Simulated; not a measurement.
**Y6Ga4Pt13: field gradients at two levels of theory**

Cell: a refined structure from the COD, its atoms then relaxed with PBE in this cell.

Space group Im-3m (No. 229); a = 9.4465 Å.

```csv
site,Wyckoff,site symmetry,x,y,z
Y,12e,4m.m,0.2995,0.0000,0.0000
Ga,8c,.-3m,0.2500,0.2500,0.2500
Pt11,2a,m-3m,0.0000,0.0000,0.0000
Pt12,24h,m.m2,0.0000,0.3237,0.3237
```

One atom of each set is listed; the run and its k-mesh use a cell of 23 atoms with edges of 8.18, 8.18, 8.18 Å.

First run. The numbers come from a DFT calculation (PBE, plane waves and PAW, scalar-relativistic, 420 eV cutoff, Γ-centred 5×5×5 k-points, Fermi–Dirac smearing 0.05 eV).

```tsv
site	V_zz (10²¹ V/m²)	η
Y	2.70	0.00
Ga	12.76	0.00
Pt12	27.8	0.53
```

Second run. The same atoms and settings, except that the functional is r2SCAN and the cutoff is 500 eV.

(1) What does the second run give?

## Answers

(1) 

```csv
site,V_zz,η,change of V_zz
Y,2.98,0.00,+0.28
Ga,12.84,0.00,+0.08
Pt12,31.9,0.46,+4.09
```

The largest change of V_zz is on Pt12, from 27.8 to 31.9. In per cent, |V_zz| changes by +10 on Y, +1 on Ga, +15 on Pt (all sites that start above 2). Sites without a gradient aren't listed.

With no gap above 0.1 eV, as in a metal, the gradients can converge slowly in k. Spin–orbit coupling is left out, which by the program's warning shifts gradients at and beside heavy atoms such as Pt by some per cent, and by up to a factor of two.
For the first run: At this cell the PBE pressure is 6 GPa, so with PBE the cell would grow if it were relaxed.
For the second run: With these PAW files V_zz is typically within 2 to 3 % of all-electron values, but misses above 10 % occur on Pt.

Timing: two timed runs behind this (inputs of 23 atoms) took 3.2 min of wall time each, on 2 threads of Arm Neoverse N1. Launch command: `dft run input.yaml --threads 2 --pin off --max-ram 5120MiB --backend cpu --events-out ev --progress --plain --runs-dir out`. The hosts were shared, so the times are rough. The program was a development build.
